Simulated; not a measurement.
V$_{2}$GeC in space group P6_3/mmc (No. 194; V on 4f, Ge on 2d, C on 2a) at seven volumes, the unnamed program at the PBEsol level (PAW), shape and atoms relaxed at each. One row is withheld.

```csv
V (Å³/atom),P (GPa)
10.501,23.30
10.847,14.12
11.194,6.39
11.540,-0.01
11.886,?
12.232,-10.07
12.578,-13.94
```

Fit the shown pressures and predict the withheld one.

P = (3/2)B₀(x^(7/2) − x^(5/2))[1 + (3/4)(B′ − 4)(x − 1)] with x = (V₀/V)^(2/3). Least squares on the six rows gives V₀ = 11.537 Å³/atom, B₀ = 198 GPa, B′ = 4.74. At V = 11.886, x = 0.9803 and P = -5.50 GPa. The run itself gave -5.42 GPa.

The workflow started from a Materials Project entry (that database holds measured and hypothetical structures alike); the Crystallography Open Database copy checked does not list it. Whether it is the stable phase at ambient conditions was not checked. Symmetry was held in the PBEsol relaxation; of distortions, only those at the zone centre were tested. No spin polarisation was allowed.

Potentials: the later of the program's two PAW sets.
